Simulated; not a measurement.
Input:

Input:
```yaml
crystal:
  lattice:
    - [2.828872639, 1.6332503796, 2.3163972656]
    - [-2.828872639, 1.6332503796, 2.3163972656]
    - [0.0, -3.2665007592, 2.3163972656]
  atoms:
    - { symbol: K, position: [0.9857276558, 0.9857276558, 0.9857276558] }
    - { symbol: Nb, position: [0.4963304798, 0.4963304798, 0.4963304798] }
    - { symbol: O, position: [0.9694951526, 0.470958356, 0.470958356] }
    - { symbol: O, position: [0.470958356, 0.9694951526, 0.470958356] }
    - { symbol: O, position: [0.470958356, 0.470958356, 0.9694951526] }
kpoints:
  mp_grid: { grid: [6, 6, 6] }
  band_path:
    path:
      - [[0.0, 0.0, 0.0], [0.5, 0.5, 0.5], [0.5019061016, 0.4980938984, 0.5]]  # Γ-T-H_2
      - [[0.5, -0.4980938984, 0.4980938984], [0.5, 0.0, 0.0], [0.0, 0.0, 0.0], [0.4990469492, -0.4990469492, 0.0]]  # H_0-L-Γ-S_0
      - [[0.5009530508, 0.0, 0.4990469492], [0.5, 0.0, 0.5], [0.0, 0.0, 0.0]]  # S_2-F-Γ
      - [VBM, CBM]
    npoints: 10
basis: { xc_grid: 2 }
hamiltonian:
  xc: pbesol
  pseudopotentials: { kind: paw }
magnetization: { noncollinear: true, spin_orbit: true }
scf:
  n_extra_bands: 12
  convergence: { dr2_threshold: 0.0000000001 }
  occupations: { method: gaussian, width: 0.01 }
checkpoint: { write: soc.run }
output: { eigenvalues: true }
```

Output (shortened):

```
Pseudopotential: K, paw_fr, valence charge 9
Pseudopotential: Nb, paw_fr, valence charge 13
Pseudopotential: O, paw_fr, valence charge 6
Functional definition: PBEsol
non-collinear run that drives no moment, with spin-orbit …
Crystal: 5 atoms, lattice volume = 64.214 Å³
Basis set: ecut = 420 eV, 1237 PW (Γ), exchange–correlation on 54×54×54 points (8 copies of the dense FFT grid, shifted against one another)
Bands: 52, of which v1, the nominal top of the filled ones, is band 40 counted from 1 (39 counted from 0)
Symmetry: 6 space group operations + 6 with time reversal
k-points: 32 of 216 (time reversal used)
Projection manifold: j_resolved (fully-relativistic pseudo-atomic orbitals)
SCF iter   1: F=—  HF=-7701.708197 eV  |F-HF|=—  |Δ(HF+E_count)|=         —  Δρ=7.16e-2  dr2=4.44e0  dr2_m=0.00e0 (ungated)  ethr=3.10e-3  |M|=0.00e0 ∫|m|=0.00e0 μB  |m|>n=0.0e0 m-floor=0.0e0 τ_xc=0.0e0  β_m=0.30  ⟨swp⟩=8.1  Hψ=8235  notcnv=0  defer=11
preconditioner: auto → Resta (q_TF=auto, 2.521 Å⁻¹)
spin=Noncollinear: Resta preconditioning applied to the charge; magnetization (m_x, m_y, m_z) channels mix plain (no charge-response kernel on spin).
SCF iter   2: F=—  HF=-7700.867000 eV  |F-HF|=—  |Δ(HF+E_count)|=   8.41e-1  Δρ=4.73e-2  dr2=1.63e0  dr2_m=0.00e0 (ungated)  ethr=3.10e-3  |M|=0.00e0 ∫|m|=0.00e0 μB  |m|>n=0.0e0 m-floor=0.0e0 τ_xc=0.0e0  β_m=0.49  ⟨swp⟩=2.4  Hψ=2818  notcnv=0  defer=190
SCF iter   3: F=—  HF=-7700.376239 eV  |F-HF|=—  |Δ(HF+E_count)|=   4.91e-1  Δρ=1.46e-2  dr2=1.53e-1  dr2_m=0.00e0 (ungated)  ethr=3.10e-3  |M|=0.00e0 ∫|m|=0.00e0 μB  |m|>n=0.0e0 m-floor=0.0e0 τ_xc=0.0e0  β_m=0.55  ⟨swp⟩=2.5  Hψ=2735  notcnv=0  defer=190
SCF iter   4: F=—  HF=-7700.341259 eV  |F-HF|=—  |Δ(HF+E_count)|=   3.50e-2  Δρ=5.52e-3  dr2=1.59e-2  dr2_m=0.00e0 (ungated)  ethr=3.83e-4  |M|=0.00e0 ∫|m|=0.00e0 μB  |m|>n=0.0e0 m-floor=0.0e0 τ_xc=0.0e0  β_m=0.77  ⟨swp⟩=2.2  Hψ=3011  notcnv=0  defer=182
SCF iter   5: F=—  HF=-7700.339430 eV  |F-HF|=—  |Δ(HF+E_count)|=   1.83e-3  Δρ=1.53e-3  dr2=1.78e-3  dr2_m=0.00e0 (ungated)  ethr=3.97e-5  |M|=0.00e0 ∫|m|=0.00e0 μB  |m|>n=0.0e0 m-floor=0.0e0 τ_xc=0.0e0  β_m=0.89  ⟨swp⟩=2.1  Hψ=2998  notcnv=0  defer=180
SCF iter   6: F=—  HF=-7700.339352 eV  |F-HF|=—  |Δ(HF+E_count)|=   7.79e-5  Δρ=7.81e-4  dr2=6.02e-4  dr2_m=0.00e0 (ungated)  ethr=4.46e-6  |M|=0.00e0 ∫|m|=0.00e0 μB  |m|>n=0.0e0 m-floor=0.0e0 τ_xc=0.0e0  β_m=0.78  ⟨swp⟩=2.1  Hψ=2907  notcnv=0  defer=180
SCF iter   7: F=—  HF=-7700.339247 eV  |F-HF|=—  |Δ(HF+E_count)|=   1.05e-4  Δρ=3.47e-4  dr2=1.17e-4  dr2_m=0.00e0 (ungated)  ethr=1.51e-6  |M|=0.00e0 ∫|m|=0.00e0 μB  |m|>n=0.0e0 m-floor=0.0e0 τ_xc=0.0e0  β_m=0.89  ⟨swp⟩=2.0  Hψ=1620  notcnv=0  defer=180
SCF iter   8: F=—  HF=-7700.339222 eV  |F-HF|=—  |Δ(HF+E_count)|=   2.44e-5  Δρ=4.57e-5  dr2=2.05e-6  dr2_m=0.00e0 (ungated)  ethr=2.92e-7  |M|=0.00e0 ∫|m|=0.00e0 μB  |m|>n=0.0e0 m-floor=0.0e0 τ_xc=0.0e0  β_m=0.92  ⟨swp⟩=2.6  Hψ=2371  notcnv=0  defer=180
SCF iter  11: F=-7700.339221 eV  HF=-7700.339221 eV  |F-HF|=7.28e-12  |Δ(HF+E_count)|=  1.66e-10  Δρ=1.44e-7  dr2=1.31e-11  dr2_m=0.00e0 (ungated)  ethr=1.00e-12  |M|=0.00e0 ∫|m|=0.00e0 μB  |m|>n=0.0e0 m-floor=0.0e0 τ_xc=0.0e0  ⟨swp⟩=12.5  Hψ=5963  notcnv=0
SCF 1 converged in 11 iterations: F = -7700.339221 eV  dr2 = 1.31e-11
NSCF: frozen V_eff on 32 k-points
NSCF: frozen V_eff on 32 k-points
NSCF: frozen V_eff on 32 k-points
NSCF: frozen V_eff on 32 k-points
NSCF: frozen V_eff on 32 k-points
NSCF: frozen V_eff on 29 k-points
NSCF: frozen V_eff on 6 k-points
NSCF: frozen V_eff on 6 k-points
NSCF: frozen V_eff on 6 k-points
NSCF: frozen V_eff on 6 k-points
NSCF: frozen V_eff on 84 k-points
SCF converged after 11 iterations
Magnetization: |M| = 0.0000 μB,  M = (+0.0000, +0.0000, +0.0000) μB
Absolute magnetization: 0.0000 μB (∫|m|)
  site 0: m = (+0.0000, +0.0000, +0.0000) μB, |m| = 0.0000 μB  (R = 1.13 Å)
  site 1: m = (+0.0000, +0.0000, +0.0000) μB, |m| = 0.0000 μB  (R = 0.78 Å)
  site 2: m = (+0.0000, +0.0000, +0.0000) μB, |m| = 0.0000 μB  (R = 0.78 Å)
  site 3: m = (+0.0000, +0.0000, +0.0000) μB, |m| = 0.0000 μB  (R = 0.78 Å)
  site 4: m = (+0.0000, +0.0000, +0.0000) μB, |m| = 0.0000 μB  (R = 0.78 Å)
Free energy (F): -7700.339221 eV
Harris-Foulkes:  -7700.339221 eV  (|F-HF|=7.28e-12)
Internal energy: -7700.339221 eV  (E = F + TS)
E sigma→0 (E₀):  -7700.339221 eV
Fermi energy:    9.261044 eV
--- Per-component energies (eV) ---
  E_band       = -225.688020
  E_kinetic    = 1173.405992
  E_local      = -2389.167055  (includes V_loc(G=0)·N_el)
  E_nonlocal   = 274.195753
  E_hartree    = 808.499151
  E_xc         = -527.676561
  E_vxc        = -658.154978  (∫ρ·V_xc dr)
  E_paw        = -4235.570006  (= ΣΔE_a)
  E_vpaw       = -242.973274  (= ΣTr[D̂ρ^β])
  E_aug_tail   = 0.007314  (compensation charges beyond the density's cutoff)
  E_ewald      = -2804.437484
  E_core_change = 0.403675  (= ΣΔE_core)
  E_smearing   =  0.000000  (= −TS)
  E_closure    = 0.000000  (closes the sum)
  Σ components = -7700.339221   (vs F -7700.339221, Δ=0.00e0)
  [band-id]    e_kinetic+e_local+e_nonlocal+2·e_hartree+e_vxc+e_vpaw+e_augmentation_tail = -225.687945   (vs E_band -225.688020, Δ=7.50e-5)
--- Band table (eV; the first three rows and the last of 32) ---
  k-point 0: bands = ["-46.3111", "-46.3111", "-23.9343", "-23.9343", "-21.8609", "-21.8609", "-21.8304", "-21.8304", "-18.9074", "-18.9074", "-8.8312", "-8.8312", "-8.3660", "-8.3660", "-8.3554", "-8.3554", "-2.7039", "-2.7039", "-2.4429", "-2.4429", …
  k-point 1: bands = ["-46.3105", "-46.3105", "-23.9436", "-23.9416", "-21.8794", "-21.8779", "-21.8383", "-21.8366", "-18.9001", "-18.8998", "-8.7851", "-8.7788", "-8.3556", "-8.3551", "-8.2030", "-8.1902", "-2.6889", "-2.6841", "-2.4341", "-2.4339", …
  k-point 2: bands = ["-46.3095", "-46.3095", "-23.9604", "-23.9584", "-21.9262", "-21.9238", "-21.8390", "-21.8383", "-18.8853", "-18.8850", "-8.7841", "-8.7801", "-8.3435", "-8.3434", "-7.7312", "-7.7194", "-2.6567", "-2.6523", "-2.4157", "-2.4157", …
  k-point 31: bands = ["-46.3049", "-46.3049", "-24.0275", "-24.0275", "-22.0004", "-22.0004", "-21.9701", "-21.9701", "-18.8522", "-18.8522", "-7.5440", "-7.5440", "-7.3796", "-7.3796", "-7.3562", "-7.3562", "-2.9454", "-2.9454", "-2.7063", "-2.7063", …
```

Cost: around 110 core-seconds (rough) on shared cores.

Space group R3m. This is a known low-temperature phase of the composition, computed here at zero pressure and temperature. The cell was relaxed with PBEsol under the symmetry of its start; of distortions, only those at the zone centre were tested. No spin polarisation was allowed.

Potentials: the later of the program's two PAW sets.

The program is a plane-wave DFT code.
